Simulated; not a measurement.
**K$_{3}$Ga: reading a single point**

```
Ga K
1.0
     0.00000    5.64029    0.00000
     5.64029    0.00000    0.00000
     2.82014    2.82014   -5.46463
Ga K
1 3
Direct
  0.00000 0.00000 0.00000
  0.50000 0.50000 0.00000
  0.25000 0.75000 0.50000
  0.75000 0.25000 0.50000
```

Method: PBE, no spin polarisation; PAW, plane waves to 420 eV, 7×7×7 Γ-centred mesh, fermi-dirac occupations (width 0.1 eV), atoms fixed.

Question: What does the stress say?

Answer: The pressure is 0.6 GPa (compression positive), so with the atoms held at these fractions the cell would first expand.

Question: Is there a gap?

Answer: It is a metal, with about 4.1 states/eV a cell as the mean within 0.25 eV of the Fermi level, mostly Ga p (80 %) and K s (13 %).

Question: Give the Bader charges.

Answer: Bader charges in e: K +0.52, Ga -1.55. In the mean K gives up most and Ga takes most.

Question: Is it stable against the elements?

Answer: 0.16 eV an atom against the elements' usual phases (free molecules for gases, crystals otherwise, with no correction for O₂ or N₂), so at this geometry it isn't bound against them. Relaxing would lower it.

Origin: a known structure type with other elements, at an estimated volume, so it need not be a known compound. Caveats: many states at the Fermi level without spin polarisation, so a magnetic state may lie lower.

Run time: the run behind this (4 atoms in its input) took 29 s of wall time on one thread (processor not recorded). The program was a development build.
